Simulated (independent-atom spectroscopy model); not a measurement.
Calculated: angle-resolved photoelectron peak ratio of a uniform film on a substrate, with effective attenuation lengths from TPP-2M inelastic mean free paths (nominal band gaps) corrected for elastic scattering by the single-scattering albedo, Dirac-Hartree-Slater cross sections, magic-angle geometry in the dipole approximation. Angles are from the surface normal. Film Al₂O₃ (3.57 g/cm³) on SiO₂ (2.2 g/cm³), photon energy 1486.7 eV, peaks Al 2s (film) and Si 2s (substrate).

Attenuation lengths: 2.92 nm for the film peak in the film, 2.86 nm for the substrate peak in the film and 3.46 nm in the substrate.

Q: The model is R = R∞·[1 − exp(−d/(L_f cos θ))]/exp(−d/(L_s cos θ)), with L_f and L_s the lengths of the film and substrate peaks in the film, and R∞ = 1.275 the ratio of the two bulk signals. How thick is the film?

| emission angle (°) | film/substrate ratio |
| --- | --- |
| 0 | 0.308 |
| 10 | 0.314 |
| 20 | 0.331 |
| 30 | 0.363 |
| 40 | 0.417 |
| 45 | 0.458 |
| 50 | 0.512 |
| 55 | 0.587 |

A: d = 0.63 nm. At normal emission 1 − exp(−d/L_f) = 0.194 and exp(−d/L_s) = 0.802, which gives R ≈ 0.308.
